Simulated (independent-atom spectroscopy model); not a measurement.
X-ray reflectivity of Fe / TiSi₂ / La / Al₂O₃ / MgO

Simulated: specular X-ray reflectivity by Parratt recursion with Névot-Croce roughness and Henke factors; no beam divergence or background; θ is the grazing angle of incidence, not 2θ. Photon energy 17479.3 eV; layers from the top.

| layer | density (g/cm³) | thickness (nm) | roughness of its top (nm) |
| --- | --- | --- | --- |
| Fe | 7.27 | 29.4 | 0.58 |
| TiSi₂ | 3.45 | 25.6 | 0.8 |
| La | 6.12 | 28.4 | 0.49 |
| Al₂O₃ | 3.63 | 7.2 | 0.36 |
| MgO | 3.58 | substrate | 0.54 |

```
θ (°)  log₁₀ R
 0.06    -0.01
 0.07    -0.01
 0.08    -0.01
 0.09    -0.02
  0.1    -0.02
 0.11    -0.02
 0.12    -0.03
 0.13    -0.03
 0.14    -0.04
 0.15    -0.05
 0.16    -0.07
 0.17    -0.11
 0.18    -0.34
 0.19    -0.86
  0.2    -0.77
 0.21    -0.95
 0.22    -1.42
 0.23    -1.67
 0.24    -1.10
 0.25    -1.44
 0.26    -1.73
 0.27    -2.16
 0.28    -2.11
 0.29    -1.85
  0.3    -1.58
 0.31    -2.07
 0.32    -2.51
 0.33    -2.67
 0.34    -2.23
 0.35    -2.48
 0.36    -2.09
 0.37    -2.29
 0.38    -3.07
 0.39    -3.16
  0.4    -2.62
 0.41    -2.55
 0.42    -2.87
 0.43    -2.56
 0.44    -3.01
 0.45    -3.56
 0.46    -3.32
 0.47    -2.82
 0.48    -2.89
 0.49    -3.36
  0.5    -3.04
 0.51    -3.62
 0.52    -3.73
 0.53    -3.54
 0.54    -3.11
 0.55    -3.22
```

The reflectivity stays below one half from 0.18° on. Away from its ends the grid shows 10 minima deeper than 0.02 in log₁₀ R, and log₁₀ R is -3.2 at 0.55°. Above the critical angle this step would barely resolve the fastest fringes.
